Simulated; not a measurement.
Crystals of one structure type (CdI2 type), relaxed and computed with r²SCAN (plane waves, PAW).

```tsv
crystal	a (Å)	V (Å³/atom)	gap (eV)	ΔH_f (eV/atom)
TiS2	3.427	20.22	0.22	-1.50
ZrS2	3.691	23.99	1.37	-1.80
SnS2	(withheld)	(withheld)	(withheld)	(withheld)
HfS2	3.648	23.56	1.55	-1.80
```

Problem. Fill in the missing entries.

Solution. 
- SnS2, a (Å): 3.674
- SnS2, V (Å³/atom): 24.45
- SnS2, gap (eV): 1.89
- SnS2, ΔH_f (eV/atom): -0.49

Weakly bound layers, chains or molecules computed without a dispersion correction, so cells and soft constants are ill determined: TiS2, CdI2 type; ZrS2, CdI2 type; SnS2, CdI2 type; HfS2, CdI2 type. All cells were relaxed under the symmetry of their starts (and spin orders); stability against distortions was not tested throughout. Rows with no word on spin ran without spin polarisation. Spin–orbit coupling is left out wherever it is not named.

Potentials: the earlier of the program's two PAW sets.

Formation energies count from the lowest solids of the elements computed at the same level, not from gases.
